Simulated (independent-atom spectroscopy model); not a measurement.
## X-ray reflectivity of In / ZrN / BaTiO₃ / WSe₂ / Si

Model calculation of the specular X-ray reflectivity by Parratt recursion with Névot-Croce roughness and Henke factors; no beam divergence or background; θ is the grazing angle of incidence, not 2θ. Photon energy 8047.8 eV; layers from the top.

```tsv
layer	density (g/cm³)	thickness (nm)	roughness of its top (nm)
In	6.81	2.99	0.98
ZrN	7.02	15.2	0.88
BaTiO₃	5.27	4.75	0.87
WSe₂	8.48	4.92	0.26
Si	2.33	substrate	0.94
```

| θ (°) | log₁₀ R |
| --- | --- |
| 0.09 | -0.02 |
| 0.13 | -0.03 |
| 0.17 | -0.04 |
| 0.21 | -0.06 |
| 0.25 | -0.07 |
| 0.29 | -0.10 |
| 0.33 | -0.16 |
| 0.37 | -0.47 |
| 0.41 | -0.83 |
| 0.45 | -1.80 |
| 0.49 | -1.41 |
| 0.53 | -1.22 |
| 0.57 | -1.88 |
| 0.61 | -2.39 |
| 0.65 | -1.82 |
| 0.69 | -2.07 |
| 0.73 | -3.29 |
| 0.77 | -3.05 |
| 0.81 | -2.77 |
| 0.85 | -3.25 |
| 0.89 | -3.63 |
| 0.93 | -3.32 |
| 0.97 | -3.57 |
| 1.01 | -4.05 |
| 1.05 | -3.81 |
| 1.09 | -3.97 |
| 1.13 | -4.81 |
| 1.17 | -4.00 |
| 1.21 | -3.73 |
| 1.25 | -3.98 |
| 1.29 | -4.70 |
| 1.33 | -4.20 |
| 1.37 | -3.90 |
| 1.41 | -4.00 |
| 1.45 | -4.42 |
| 1.49 | -4.71 |
| 1.53 | -4.48 |
| 1.57 | -4.46 |
| 1.61 | -4.71 |
| 1.65 | -5.16 |
| 1.69 | -5.28 |
| 1.73 | -5.11 |
| 1.77 | -5.12 |
| 1.81 | -5.31 |
| 1.85 | -5.53 |
| 1.89 | -5.48 |
| 1.93 | -5.36 |
| 1.97 | -5.37 |
| 2.01 | -5.45 |
| 2.05 | -5.50 |

The reflectivity stays below one half from 0.37° on. Away from its ends the grid shows 10 minima deeper than 0.02 in log₁₀ R, and log₁₀ R is -5.5 at 2.05°. Above the critical angle this step would barely resolve the fastest fringes.
